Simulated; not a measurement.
CaSe:
```yaml
crystal:
  lattice:
    - [4.89841, 0.00000, 0.00000]
    - [-2.44921, 4.24215, 0.00000]
    - [0.00000, 0.00000, 33.00000]
  atoms:
    - { symbol: Ca, position: [0.33333, 0.66667, 0.45967] }
    - { symbol: Se, position: [0.66667, 0.33333, 0.45190] }
    - { symbol: Se, position: [0.33333, 0.66667, 0.54810] }
    - { symbol: Ca, position: [0.66667, 0.33333, 0.54033] }
```
Free-standing layer in the xy plane with vacuum along z and no interaction between images.

Relaxed with PBE.

Q: All from PBE in a plane-wave PAW code, unless another level is named. Give the electron affinity (Kohn–Sham).

A: 2.17 eV.

Q: Next, the band gap?

A: 3.37 eV (indirect).

Q: Predict the electron effective mass with spin–orbit coupling, in the valley at Γ.

A: 0.40 mₑ.

Space group P-3m1. The layer was typed in or built on a layer type; whether it exists free-standing was not checked. The cell was relaxed with PBE under the symmetry of its start; its stability against distortions is not shown here. Spin–orbit coupling is left out wherever it is not named.

Potentials: the later of the program's two PAW sets.
